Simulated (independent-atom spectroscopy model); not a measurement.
X-ray reflectivity of In₂O₃ / Sc / Ir / CeO₂ / GaN

Calculated: specular X-ray reflectivity by Parratt recursion with Névot-Croce roughness and Henke factors; no beam divergence or background; θ is the grazing angle of incidence, not 2θ. Photon energy 8047.8 eV; layers from the top.

| layer | density (g/cm³) | thickness (nm) | roughness of its top (nm) |
| --- | --- | --- | --- |
| In₂O₃ | 6.81 | 1.9 | 0.63 |
| Sc | 2.56 | 12.6 | 0.63 |
| Ir | 22.3 | 1.89 | 0.22 |
| CeO₂ | 7.21 | 52.4 | 0.63 |
| GaN | 6.15 | substrate | 0.45 |

```
θ (°)  log₁₀ R
 0.06    -0.02
 0.07    -0.02
 0.08    -0.02
 0.09    -0.03
  0.1    -0.03
 0.11    -0.03
 0.12    -0.04
 0.13    -0.04
 0.14    -0.04
 0.15    -0.05
 0.16    -0.05
 0.17    -0.06
 0.18    -0.07
 0.19    -0.07
  0.2    -0.08
 0.21    -0.09
 0.22    -0.10
 0.23    -0.12
 0.24    -0.14
 0.25    -0.16
 0.26    -0.19
 0.27    -0.23
 0.28    -0.29
 0.29    -0.37
  0.3    -0.47
 0.31    -0.56
 0.32    -0.57
 0.33    -0.51
 0.34    -0.43
 0.35    -0.37
 0.36    -0.34
 0.37    -0.34
 0.38    -0.34
 0.39    -0.36
  0.4    -0.38
 0.41    -0.40
 0.42    -0.43
 0.43    -0.47
 0.44    -0.52
 0.45    -0.57
 0.46    -0.63
 0.47    -0.71
 0.48    -0.80
 0.49    -0.89
  0.5    -0.98
 0.51    -1.08
 0.52    -1.17
 0.53    -1.25
 0.54    -1.29
 0.55    -1.28
 0.56    -1.23
 0.57    -1.17
 0.58    -1.11
 0.59    -1.07
  0.6    -1.04
 0.61    -1.01
 0.62    -0.99
 0.63    -0.96
 0.64    -0.95
 0.65    -0.95
```

The reflectivity stays below one half from 0.29° on. Away from its ends the grid shows 2 minima deeper than 0.02 in log₁₀ R, and log₁₀ R is -1.0 at 0.65°.
